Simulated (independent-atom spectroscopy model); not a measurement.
Sr₂HoCu₃Pb₂O₈: electron backscattering and penetration

Material: Sr₂HoCu₃Pb₂O₈, density 7.601 g/cm³ (from a DFT-relaxed cell). Monte Carlo simulation with 6000 electron tracks, free-atom Dirac elastic cross sections and the Joy-Luo stopping power; no straggling, secondaries or channelling.

Beam tilt 30° from the normal.

```tsv
beam (keV)	backscatter coefficient	mean exit energy / beam energy	depth holding 99 % of tracks (nm)	median deposition depth (nm)	radius holding 90 % of exits (nm)
7	0.41	0.73	240	67	130
10	0.42	0.74	400	120	220
20	0.43	0.75	1200	360	660
```

Run: 1.1 s of CPU time on 1 thread of Intel(R) Xeon(R) Processor @ 2.60GHz (shared host), peak memory 0.87 GiB.
